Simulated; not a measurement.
MoW:
```
MoW
1.0
    0.00000     2.58997     2.58997
    2.58997     0.00000     2.58997
    2.58997     2.58997     0.00000
Mo W
1 1
Direct
  0.00000   0.00000   0.00000
  0.50000   0.50000   0.50000
```

Relaxed with PBEsol. Special points in fractions of this cell's reciprocal vectors: Γ (0.000, 0.000, 0.000); X (0.500, 0.000, 0.500); U (0.625, 0.250, 0.625); K (0.375, 0.375, 0.750); L (0.500, 0.500, 0.500); W (0.500, 0.250, 0.750).

Q: List the band energies nearest the Fermi level at these points for the unnamed program at the PBEsol level (PAW).

A: In eV from the Fermi level; about four levels below and three above (degenerate sets whole), none deeper than 8.9 eV; points with the same levels are listed once.

```json
[
 {"k": "Γ", "below": "-4.43 -4.43 -4.01 -4.01 -4.01", "above": "4.42 4.42 4.42"},
 {"k": "X", "below": "-4.47 -3.46 -2.54 -0.34", "above": "0.70 0.70 1.59 1.59"},
 {"k": "U", "below": "-2.71 -2.51 -2.42 -0.26", "above": "1.68 1.89 2.41"},
 {"k": "L", "below": "-1.27 -1.27 -1.05 -1.05", "above": "0.42 0.42 0.83 0.83"},
 {"k": "W", "below": "-3.68 -3.03 -0.47 -0.42", "above": "0.88 1.37 2.90 2.90"}
]
```

Space group Fm-3m (rock salt). The start of the workflow was typed in or built on a structure type; neither database checked (COD, Materials Project) lists it. Its standing as an ambient phase is unchecked. The cell was relaxed with PBEsol under the symmetry of its start. At this level the phase is mechanically unstable. The run is not spin-polarised. Its formation energy is positive at this level, so the cell may be metastable or incomplete. Scalar-relativistic: spin–orbit coupling is off unless named, which matters more the heavier the elements.

Potentials: the earlier of the program's two PAW sets. The files were generated under PBE; for other functionals the program regenerates the frozen cores, and for LDA and PBEsol the local potential too.
